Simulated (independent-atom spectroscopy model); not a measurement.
Calculated for a thin film: kinematic factor at the mean atomic weight, Rutherford cross section in the laboratory frame with L'Ecuyer screening, area = atoms × cross section. Energy loss, isotope splitting and nuclear resonances are left out, resolution is ideal, and atoms about as light as the ion give no peak. Conditions: 2.3 MeV ⁴He ions, scattering angle 170°.

**Question.** Which composition gives this spectrum?

| energy (keV) | relative intensity |
| --- | --- |
| 2003 | 81.4 |
| 2051 | 55.0 |
| 2118 | 100.0 |

In this model the signal per atom, relative to the largest, is 0.407 for the peak at 2003, 0.550 for the peak at 2051, 1.00 for the peak at 2118.

A. La₂In₂Ir
B. LaIn₂Ir
C. La₂In₈Ir
D. LaIn₅Ir

**Answer.** B. Assignments: 2003 In, 2051 La, 2118 Ir. Intensity over signal per atom gives In 81.4/0.407 ≈ 200, La 55.0/0.550 ≈ 100, Ir 100.0/1.00 ≈ 100, in the ratio 2 : 1 : 1.
